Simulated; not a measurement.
## Notes on PaBr₄

```
CELL_PARAMETERS angstrom
-4.45010 4.45010 4.01286
4.45010 -4.45010 4.01286
4.45010 4.45010 -4.01286
ATOMIC_POSITIONS crystal
Br 0.36100 0.80400 0.55700
Br 0.80400 0.74700 0.44300
Br 0.74700 0.80400 0.94300
Br 0.80400 0.36100 0.05700
Br 0.63900 0.19600 0.44300
Br 0.19600 0.63900 0.94300
Br 0.25300 0.19600 0.05700
Br 0.19600 0.25300 0.55700
Pa 0.12500 0.87500 0.25000
Pa 0.87500 0.12500 0.75000
```

Level: r2SCAN, no spin polarisation; 500 eV; 6×6×6 Γ-centred mesh; fermi-dirac occupations (width 0.0126 eV); the program, fixed geometry.

Task: Metal or insulator?

Result: It is a metal, with about 19 states/eV a cell as the mean within 0.25 eV of the Fermi level, mostly Pa f (94 %).

Task: Which atom feels the largest force, and which way?

Result: The largest is on Br1 (and as large on other atoms): 0.53 eV/Å, components (0.00, 0.43, -0.31). It makes 156° with the line to a nearest neighbour, Pa9 at 2.79 Å, pointing away from it.

Task: Give the Bader charges.

Result: Bader charges in e: Pa +2.33, Br -0.58. In the mean Pa gives up most and Br takes most.

Task: What is the formation energy?

Result: -1.58 eV an atom against the elements' usual phases (free molecules for gases, crystals otherwise, with no correction for O₂ or N₂), so it is bound against them; other compounds may still compete. Relaxing would lower it.

Task: What do density and ELF say about some of the short contacts?

Result: Br–Pa at 2.79 Å: least valence density 0.42 e/Å³ and ELF 0.35 there. These are pseudo-fields; inside the PAW spheres they differ from the all-electron ones.

Task: What does the stress say?

Result: The pressure is 1.1 GPa (compression positive), so with the atoms held at these fractions the cell would first expand.

Origin: a database entry at a rescaled volume. Caveats: many states at the Fermi level without spin polarisation, so a magnetic state may lie lower; the Fermi level lies in a narrow band between gaps, which spin or distortion may split.

Time and hardware: the run behind this (10 atoms in its input) took 2.4 min of wall time on one thread (processor not recorded). The program was a development build.
